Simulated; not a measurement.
According to DFT-PBE with PAW potentials, LiNbO3 in the trigonal phase (R3c; Li on 6a, Nb on 6a, O on 18b) relaxes to a = 5.189 Å, c = 14.015 Å. Against the elements it lies at -2.56 eV/atom, with no fitted shifts.

It is gapped at this level: 3.53 eV (indirect). Gap from PBE with spin–orbit coupling: 3.49 eV. The electron mass is 0.64, 1.0, 8.6 mₑ (principal values).

The bulk modulus is 97.9 GPa.

The cell was relaxed with PBE under the symmetry of its start. The run is not spin-polarised. The references are the lowest solids computed at this level, not always the standard phases (solids in place of the gases). Spin–orbit coupling is left out wherever it is not named.

Potentials: the later of the program's two PAW sets.
